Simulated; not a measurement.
Zone-centre modes in KNa$_{3}$H$_{4}$

Computed with DFT PBE, scalar-relativistic, plane waves, PAW. Settings: plane waves to 420 eV, k-mesh 6×6×6 (Γ-centred), Gaussian smearing 0.05 eV. No spin polarisation.

The undisturbed cell (relaxed at this level; it needn't be the usual structure):

```xyz
8
Lattice="5.1097 0.0000 0.0000 0.0000 5.1097 0.0000 0.0000 0.0000 5.1097" Properties=species:S:1:pos:R:3 pbc="T T T"
K     2.5548    2.5548    2.5548
Na    0.0000    0.0000    2.5548
Na    0.0000    2.5548    0.0000
Na    2.5548    0.0000    0.0000
H     0.0000    0.0000    0.0000
H     2.5548    2.5548    0.0000
H     2.5548    0.0000    2.5548
H     0.0000    2.5548    2.5548
```

Harmonic modes by finite displacements of 0.02 Å, without the LO–TO term.

At this geometry, is the structure stable against these modes?

Yes: no mode is imaginary beyond 10 cm⁻¹, and only the three translations lie near zero.

List the wavenumbers in cm⁻¹.

0, 0, 0, 96, 96, 96, 110, 110, 110, 150, 150, 150, 289, 289, 289, 444, 444, 444, 655, 655, 655, 896, 896, 896.

Cost: 1 run of about 0.87 core-minutes, on Arm Neoverse V2 (shared hosts).